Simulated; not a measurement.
# Nb2O5: computed property card

Nb$_{2}$O$_{5}$:
```
CELL_PARAMETERS angstrom
      6.39280     2.44336     0.00000
     -6.39280     2.44336     0.00000
     -1.37768     0.00000     5.37896
ATOMIC_POSITIONS crystal
  Nb 0.10079 0.38205 0.24566
  Nb 0.89921 0.61795 0.75434
  Nb 0.38205 0.10079 0.25434
  Nb 0.61795 0.89921 0.74566
  O  0.13524 0.72397 0.12798
  O  0.86476 0.27603 0.87202
  O  0.72397 0.13524 0.37202
  O  0.27603 0.86476 0.62798
  O  0.89421 0.89421 0.75000
  O  0.10579 0.10579 0.25000
  O  0.55862 0.33725 0.97653
  O  0.44138 0.66275 0.02347
  O  0.33725 0.55862 0.52347
  O  0.66275 0.44138 0.47653
```

Space group C2/c (No. 15); conventional cell a = 12.7856 Å, b = 4.8867 Å, c = 5.5526 Å, α = γ = 90.00°, β = 104.37°.

Method: plane-wave PAW PBEsol. The cell and atoms are relaxed at this level. Other levels are named where they apply.

Cell and energy:

```json
{
 "volume_per_atom": "12.00 Å³",
 "density": "5.25 g/cm³",
 "Formation energy from the elements (no fitted shifts)": "-2.65 eV/atom"
}
```

Electronic structure:

```json
{
 "band_gap": "2.60 eV (indirect)",
 "valence_band_maximum": "off the standard path, at k = (-0.104, 0.104, 0.052) in fractions of the reciprocal vectors",
 "conduction_band_minimum": "off the standard path, at k = (0.375, -0.375, -0.359) in fractions of the reciprocal vectors",
 "smallest_direct_gap_on_the_standard_path": "2.77 eV",
 "electron_effective_mass": "0.58, 2.3, 3.0 mₑ (principal values)",
 "Electron effective mass with spin–orbit coupling": "0.58, 2.3, 3.1 mₑ (principal values)",
 "hole_effective_mass": "1.9, 4.6, 5.1 mₑ (principal values)",
 "Hole effective mass with spin–orbit coupling": "1.9, 4.6, 5.1 mₑ (principal values)",
 "HSE06 gap on the PBEsol cell": "4.04 eV",
 "Gap with spin–orbit coupling": "2.60 eV"
}
```

Mechanics:

```json
{
 "Bulk modulus (Birch–Murnaghan fit)": "105 GPa",
 "Pressure derivative B′": "2.3"
}
```

The first step of the workflow began from a Materials Project structure, measured or hypothetical; the Crystallography Open Database files this formula in space group No. 15, but the cells were not matched. Whether it is the stable phase at ambient conditions was not checked. Symmetry was held in the PBEsol relaxation; whether a distortion lowers the energy is not shown. The run is not spin-polarised. The references are the lowest solids computed at this level, not always the standard phases (solids in place of the gases). Spin–orbit coupling is left out wherever it is not named.

Potentials: the earlier of the program's two PAW sets. The files were generated under PBE; for other functionals the program regenerates the frozen cores, and for LDA and PBEsol the local potential too.
